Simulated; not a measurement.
In$_{3}$BiO$_{3}$ (R3m) at 3 levels of theory

One geometry, relaxed with PBE; plane waves with PAW potentials, scalar-relativistic unless the row names spin-orbit coupling. No spin polarisation but for the spin–orbit row. Gaps are the least over mesh and band path; pressure is positive in compression.

```
In Bi O
1.0
     4.00522    2.31242    2.60192
    -4.00522    2.31242    2.60192
     0.00000   -4.62483    2.60192
In Bi O
3 1 3
Direct
  0.85102 0.36310 0.36310
  0.36310 0.36310 0.85102
  0.36310 0.85102 0.36310
  0.97067 0.97067 0.97067
  0.60288 0.18637 0.60288
  0.60288 0.60288 0.18637
  0.18637 0.60288 0.60288
```

```csv
level,cutoff (eV),k mesh,gap (eV),pressure (GPa)
PBE,420,6×6×6,0.36,0.0
```

**Question.** What comes out on the same cell with PBEsol, PBE with spin-orbit coupling?

**Answer.**
```
                       level  cutoff (eV)  k mesh  gap (eV)  pressure (GPa)
                      PBEsol          420   6×6×6      0.31            -3.6
PBE with spin-orbit coupling          420   6×6×6      0.26             0.1
```

Spin-orbit coupling matters for the bands of heavy elements and enters only rows that name it.

It was reached by relaxing an invented guess, and it needn't be the stable form of this composition.

Timing: 5 of the runs behind this (inputs of 7 atoms; 1 unconverged or failed) lasted 33 s to 2.2 min of wall time each (median 92 s), on one thread of Intel Xeon 6975P-C (Granite Rapids). Among them: PBE cell relaxation, 37 s; PBE single point with spin-orbit coupling, 2.2 min. Each time covers all that its run computed. The hosts were shared, so the times are rough. The program was a development build.
